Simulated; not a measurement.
Al$_{2}$Cu in space group I4/mcm (No. 140; Cu on 4a, Al on 8h), PBEsol in a plane-wave PAW code, all energies at zero smearing, with the estimated change up to a 700 eV cutoff added, with one set of potentials and settings (totals compare only within such a set). Cell of 6 atoms (2 Cu, 4 Al): -15276.800 eV.

```json
[
 {"element": "Cu", "reference phase": "Fm-3m, 1 atoms in the cell", "E (eV/atom)": "-6588.7834"},
 {"element": "Al", "reference phase": "Fm-3m, 1 atoms in the cell", "E (eV/atom)": "-524.5512"}
]
```

Formation energy per atom, worked out: (-15276.800 − 2×(-6588.7834) − 4×(-524.5512))/6 = -0.171 eV/atom (-17 kJ per mol of atoms), at 0 K, without zero-point energy or fitted corrections.

The PBEsol relaxation kept the symmetry of its start; of distortions, only those at the zone centre were tested. The run is not spin-polarised. The references are the lowest solids computed at this level, not always the standard phases.

Potentials: the earlier of the program's two PAW sets. The files were generated under PBE; for other functionals the program regenerates the frozen cores, and for LDA and PBEsol the local potential too.
